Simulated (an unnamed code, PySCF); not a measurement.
A molecule has these computed properties:

| Property | Result |
|---|---|
| mean static polarisability (PBE/def2-TZVPD, PySCF; gas phase, geometry PBE-D3(BJ)/def2-TZVPD) | 41.9 bohr³ |
| dipole moment (B3LYP/def2-TZVPD, PySCF; gas phase, geometry B3LYP-D3(BJ)/def2-TZVPD) | 0.97 D |
| mean static polarisability (PBE0/def2-TZVPD, PySCF; gas phase, geometry PBE-D3(BJ)/def2-TZVPD) | 40.5 bohr³ |
| dipole moment (PBE0/def2-TZVPD, PySCF; gas phase, geometry PBE-D3(BJ)/def2-TZVPD) | 0.95 D |
| dipole moment (PBE/def2-TZVPD, PySCF; gas phase, geometry PBE-D3(BJ)/def2-TZVPD) | 0.84 D |
| mean static polarisability (B3LYP/def2-TZVPD, PySCF; gas phase, geometry B3LYP-D3(BJ)/def2-TZVPD) | 40.6 bohr³ |
| atomisation energy De (CCSD(T)/CBS(def2-TZVPPD,def2-QZVPPD), the unnamed code; geometry B3LYP-D3(BJ)/def2-TZVP (unnamed code). Frozen core, no spin-orbit coupling) | 385.3 kJ/mol |
| vertical ionisation energy (to the singlet) (CCSD(T)/CBS(def2-TZVPPD,def2-QZVPPD), the unnamed code; geometry B3LYP-D3(BJ)/def2-TZVP (unnamed code). Frozen core, no spin-orbit coupling) | 8.78 eV |
| dipole moment (PBE0/def2-TZVPD, PySCF; gas phase, geometry B3LYP-D3(BJ)/def2-TZVPD) | 0.93 D |

**Question.** Identify it.
A. CH4Be (SMILES [BeH][CH3])
B. Cl3Sn (SMILES [Cl][Sn]([Cl])[Cl], multiplicity 2)
C. CH3Be (SMILES [Be][CH3], multiplicity 2)
D. BeCl (SMILES [Be][Cl], multiplicity 2)

**Answer.** D, BeCl (SMILES [Be][Cl], multiplicity 2). The others differ: Cl3Sn (SMILES [Cl][Sn]([Cl])[Cl], multiplicity 2) has dipole moment 1.94 D (PBE/def2-TZVPD, PySCF; gas phase, geometry PBE0-D3(BJ)/def2-SVP) and mean static polarisability 92.0 bohr³ (PBE/def2-TZVPD, PySCF; gas phase, geometry PBE0-D3(BJ)/def2-SVP); CH3Be (SMILES [Be][CH3], multiplicity 2) has dipole moment 0.22 D (B3LYP/def2-TZVPD, PySCF; gas phase, geometry TPSSh-D3(BJ)/def2-TZVPD) and dipole moment 0.37 D (PBE/def2-TZVPD, PySCF); CH4Be (SMILES [BeH][CH3]) has dipole moment 0.57 D (B3LYP/def2-TZVPD, PySCF; gas phase, geometry PBE0-D3(BJ)/def2-TZVPD) and mean static polarisability 31.8 bohr³ (B3LYP/def2-TZVPD, PySCF; gas phase, geometry PBE0-D3(BJ)/def2-TZVPD).

The unnamed code is a program for electronic structure.
